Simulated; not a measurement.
TiPbO3:
```cif
data_O3PbTi
_chemical_formula_sum 'Ti1 Pb1 O3'
_space_group_name_H-M_alt 'P 1'
_space_group_IT_number 1
_cell_length_a 3.86053
_cell_length_b 3.86053
_cell_length_c 4.25941
_cell_angle_alpha 90.000
_cell_angle_beta 90.000
_cell_angle_gamma 90.000
loop_
_space_group_symop_operation_xyz
  'x, y, z'
loop_
_atom_site_label
_atom_site_type_symbol
_atom_site_fract_x
_atom_site_fract_y
_atom_site_fract_z
_atom_site_occupancy
Ti1 Ti 0.50000 0.50000 0.46583 1
Pb1 Pb 0.00000 0.00000 0.00594 1
O1 O 0.50000 0.50000 0.87941 1
O2 O 0.50000 0.00000 0.37740 1
O3 O 0.00000 0.50000 0.37740 1
```

Relaxed with PBEsol. PBEsol in a plane-wave PAW code gives a gap of 1.70 eV.

Q: What gap does HSE06 give on the same cell (PAW)?

A: 2.93 eV, 1.24 eV more. The hybrid was solved on a coarser mesh and at special points; its gap is the smallest among all of these.

```json
[
 {"k": "Γ", "v1 PBEsol": "-1.46", "c1 PBEsol": "1.70", "v1 HSE06": "-1.88", "c1 HSE06": "2.93"},
 {"k": "Z", "v1 PBEsol": "-0.66", "c1 PBEsol": "1.70", "v1 HSE06": "-0.76", "c1 HSE06": "2.93"},
 {"k": "M", "v1 PBEsol": "-0.58", "c1 PBEsol": "3.05", "v1 HSE06": "?", "c1 HSE06": "?"},
 {"k": "A", "v1 PBEsol": "-0.60", "c1 PBEsol": "3.26", "v1 HSE06": "?", "c1 HSE06": "?"},
 {"k": "R", "v1 PBEsol": "-0.99", "c1 PBEsol": "3.01", "v1 HSE06": "?", "c1 HSE06": "?"},
 {"k": "X", "v1 PBEsol": "0.00", "c1 PBEsol": "2.89", "v1 HSE06": "?", "c1 HSE06": "?"}
]
```

Q: Top valence (v1) and lowest conduction level (c1) in eV from each method's valence maximum (which need not be a listed point): supply the withheld HSE06 values.

A: 
- X, v1 HSE06: 0.00
- X, c1 HSE06: 3.99
- A, v1 HSE06: -0.97
- A, c1 HSE06: 4.54
- M, v1 HSE06: -0.95
- M, c1 HSE06: 4.35
- R, v1 HSE06: -1.05
- R, c1 HSE06: 4.33

Cost on shared cores: the PBEsol run (SCF on a 7×7×7 mesh, then bands and DOS) about 50 core-seconds (a rough figure), the HSE06 run (SCF on 4×4×4, then a few points) roughly 110 core-seconds; the tasks are unlike.

Space group P4mm. Symmetry was held in the PBEsol relaxation. The run is not spin-polarised. Scalar-relativistic: spin–orbit coupling is off unless named, which matters more the heavier the elements.

Potentials: the later of the program's two PAW sets.
